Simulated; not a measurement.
TiO2:
```cif
data_O8Ti4
_chemical_formula_sum 'Ti4 O8'
_space_group_name_H-M_alt 'I41/amd :1'
_space_group_IT_number 141
_space_group_name_Hall 'I 4bw 2bw -1bw'
_cell_length_a 3.76895
_cell_length_b 3.76895
_cell_length_c 9.56059
_cell_angle_alpha 90.000
_cell_angle_beta 90.000
_cell_angle_gamma 90.000
loop_
_atom_site_label
_atom_site_type_symbol
_atom_site_symmetry_multiplicity
_atom_site_Wyckoff_symbol
_atom_site_fract_x
_atom_site_fract_y
_atom_site_fract_z
_atom_site_occupancy
Ti1 Ti 4 a 0.00000 0.00000 0.00000 1
O1 O 8 e 0.00000 0.00000 0.20739 1
```
(The calculation used a cell of 6 atoms; values per cell refer to that cell.)

Relaxed at zero pressure with plane-wave PAW PBEsol.

**Question.** The volume is raised by 9 % and shape and atoms relax at that volume. What pressure results, and how do the axes share the change?

**Answer.** -13.9 GPa; a 1.8 %, b 1.8 %, c 5.2 %; the energy rises by 47 meV/atom.

**Question.** The gap sampled on the k-mesh is 2.13 eV before. And after?

**Answer.** 2.13 eV.

**Question.** Give the new structure.

**Answer.** 
Space group I4₁/amd, origin choice 1 (No. 141); a = b = 3.8369 Å, c = 10.0550 Å, α = β = γ = 90.00°

```json
[
 {"atom": "Ti", "site": "4a", "symmetry": "-4m2", "x": "0.0000", "y": "0.0000", "z": "0.0000"},
 {"atom": "O", "site": "8e", "symmetry": "2mm.", "x": "0.0000", "y": "0.0000", "z": "0.2018"}
]
```

The phase is kept; no other phase was compared at this pressure.

Space group I4_1/amd (anatase). The cell was relaxed with PBEsol under the symmetry of its start. The run is not spin-polarised.

Potentials: the earlier of the program's two PAW sets. The files were generated under PBE; for other functionals the program regenerates the frozen cores, and for LDA and PBEsol the local potential too.
